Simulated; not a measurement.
The end point of a relaxation of IrO₂. All values below come from PBEsol (plane waves to 420 eV, PAW, scalar-relativistic).

```xyz
6
Lattice="-1.9374 1.9374 4.7969 1.9374 -1.9374 4.7969 1.9374 1.9374 -4.7969" Properties=species:S:1:pos:R:3 pbc="T T T"
O      0.0000     1.9374     0.3782
O      0.0000     1.9374     4.4187
O      0.0000     0.0000     2.0202
O      0.0000     0.0000     7.5735
Ir     0.0000     1.9374     2.3984
Ir     0.0000     0.0000     0.0000
```

Find the space group and the Wyckoff positions (tolerance 0.01 Å).

Space group I4₁/amd, origin choice 1 (No. 141); a = b = 3.8748 Å, c = 9.5938 Å, α = β = γ = 90.00°

```
atom  site  symmetry       x       y       z
----  ----  --------  ------  ------  ------
O       8e      2mm.  0.0000  0.0000  0.2106
Ir      4a      -4m2  0.0000  0.0000  0.0000
```

This is the anatase type.

Give the shortest distances between elements (the closest pairs, up to four, under 3.6 Å).

Ir–O 1.97 Å; O–O 2.54 Å; Ir–Ir 3.08 Å.

Volume per atom: 12.00 Å³
Band gap: no gap (metallic)
Density of states at the Fermi level: about 0.61 states/eV/atom (0.05 eV Fermi–Dirac broadening, 17×17×17 k-mesh)

No spin polarisation in the result. No Hubbard U is applied.

The run could not lose the symmetry of its start.

The first start was generated by placing the elements on the sites of a structure type. Materials Project lists a structure of IrO2 in the same space group, I4₁/amd (No. 141); the sites were not compared with it, nor with measured phases. Known forms of IrO2 include space group No. 136.
